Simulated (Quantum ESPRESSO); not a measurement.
Electric field gradients in LaOF

```yaml
crystal:
  lattice:
    - [2.02113, 1.16690, 6.72590]
    - [-2.02113, 1.16690, 6.72590]
    - [0.00000, -2.33380, 6.72590]
  atoms:
    - { symbol: La, position: [0.74190, 0.74190, 0.74190] }
    - { symbol: La, position: [0.25810, 0.25810, 0.25810] }
    - { symbol: O, position: [0.62271, 0.62271, 0.62271] }
    - { symbol: O, position: [0.37729, 0.37729, 0.37729] }
    - { symbol: F, position: [0.87066, 0.87066, 0.87066] }
    - { symbol: F, position: [0.12934, 0.12934, 0.12934] }
```
Geometry: a computed entry of the Materials Project; it was not checked against measured cells. It is LaOF in R-3m; whether this form has been observed was not checked. Stability against distortions was not tested. The run has no spin polarisation.

Convention: |Vzz| is the largest principal value, η_Q = (Vxx − Vyy)/Vzz, |C_Q| = |eQVzz/h|. Cores are frozen. Against all-electron runs on small test molecules, this scheme's |Vzz| missed by −2 to +6 % on O, −6 to +4 % (−29 % in KF) on F. La had no test against all-electron runs. Spin–orbit coupling is left out, a limit on La. The structure is static (0 K, no zero-point motion).

Quadrupole moments taken as inputs (sizes, barn, from the tables of PySCF and pymatgen): ¹³⁹La 0.2, ¹⁷O 0.0256.

What do the calculations give at each independent site (field gradients by PBE PAW (JTH datasets; density from pw.x of a modified build of Quantum ESPRESSO, gradients reconstructed from it by a script), 30 Ha, k-mesh 7×7×7 through Γ)?


```tsv
site	site symmetry	Vzz (a.u.)	η_Q	∣C_Q∣ (MHz)
La (atoms 1, 2)	3m	0.141	0.00	6.62 (¹³⁹La)
O (atoms 3, 4)	3m	-0.039	0.00	0.23 (¹⁷O)
F (atoms 5, 6)	3m	0.078	0.00	–
```
